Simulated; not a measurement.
Values for one crystal, relaxed and computed with DFT-PBEsol with PAW potentials; other levels are named.

```yaml
volume_per_atom: 18.27 Å³
electronic_character: metallic (no gap)
zone_centre_stability: no imaginary mode at Γ
mechanical_stability: stable (all eigenvalues of C positive)
hill_bulk_and_shear_moduli: 34.6 and 28.2 GPa
debye_temperature_from_the_elastic_constants: 359 K
highest_zone_centre_frequency: 377 cm⁻¹
```

Which of these materials gives this?
A. MoS2, fluorite
B. TiS2, CdI2 type
C. TiOF, Cmmm (Ti on 2a, Ti on 2c, F on 4i, O on 4h)
D. TiTe2, P4_2/mnm (Ti on 2a, Te on 4f)

B, TiS2, CdI2 type

Space group P-3m1 (CdI2 type). Symmetry was held in the PBEsol relaxation. The workflow began spin-polarised and lost its moments. A crystal of weakly bound layers computed without a dispersion correction: the cell and the soft elastic constants depend strongly on that. As this level gives no gap, shear constants depend on the k-mesh and smearing (Fermi–Dirac, 0.1 eV here). As this level gives no gap, phonon frequencies hold no LO–TO term and depend on the k-mesh and smearing (Fermi–Dirac, 0.1 eV here).

Potentials: the earlier of the program's two PAW sets. The files were generated under PBE; for other functionals the program regenerates the frozen cores, and for LDA and PBEsol the local potential too.
